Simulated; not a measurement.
An input:

Input:
```yaml
crystal:
  lattice:
    - [4.5656206546, 0.0, 0.0]
    - [-2.2828103273, 3.9539434709, 0.0]
    - [0.0, 0.0, 6.3666438295]
  atoms:
    - { symbol: V, position: [0.5, 0.0, 0.0] }
    - { symbol: V, position: [0.5, 0.5, 0.3333333333] }
    - { symbol: V, position: [0.0, 0.5, 0.6666666667] }
    - { symbol: Si, position: [0.1627887954, 0.3255775909, 0.0] }
    - { symbol: Si, position: [0.8372112046, 0.1627887954, 0.3333333333] }
    - { symbol: Si, position: [0.6744224091, 0.8372112046, 0.6666666667] }
    - { symbol: Si, position: [0.8372112046, 0.6744224091, 0.0] }
    - { symbol: Si, position: [0.1627887954, 0.8372112046, 0.3333333333] }
    - { symbol: Si, position: [0.3255775909, 0.1627887954, 0.6666666667] }
kpoints:
  mp_grid: { grid: [10, 10, 7] }
  band_path:
    path:
      - [[0.0, 0.0, 0.0], [0.5, 0.0, 0.0], [0.3333333333, 0.3333333333, 0.0], [0.0, 0.0, 0.0], [0.0, 0.0, 0.5], [0.5, 0.0, 0.5], [0.3333333333, 0.3333333333, 0.5], [0.0, 0.0, 0.5]]  # Γ-M-K-Γ-A-L-H-A
      - [[0.5, 0.0, 0.5], [0.5, 0.0, 0.0]]  # L-M
      - [[0.3333333333, 0.3333333333, 0.5], [0.3333333333, 0.3333333333, 0.0]]  # H-K
    npoints: 12
basis: { xc_grid: 2 }
hamiltonian:
  xc: pbe
  pseudopotentials: { kind: paw }
scf:
  n_extra_bands: 18
  convergence: { dr2_threshold: 0.0000000001 }
  occupations: { method: gaussian, width: 0.05 }
checkpoint: { write: metal.run }
output:
  forces: true
  stress: true
  eigenvalues: true
  cutoff_correction: 700 eV
  dos:
    e_range: [-15.0, 12.0]
    de: 0.05
    nscf_kmesh: { grid: [16, 16, 10] }
    projected: { site_lists: { cell: [Si, V] } }
```

### Question
How many symmetry operations and irreducible k-points will the run report?

### Answer
12 operations, 56 of 700 k-points.

### Question
With a cutoff of 420 eV, how many plane waves at Γ?

### Answer
2247.

It took about 2.3 core-minutes (a rough figure) on shared server cores.

Space group P6_222. The PBE relaxation kept the symmetry of its start. The run is not spin-polarised.

Potentials: the later of the program's two PAW sets.

The program is a plane-wave DFT code.
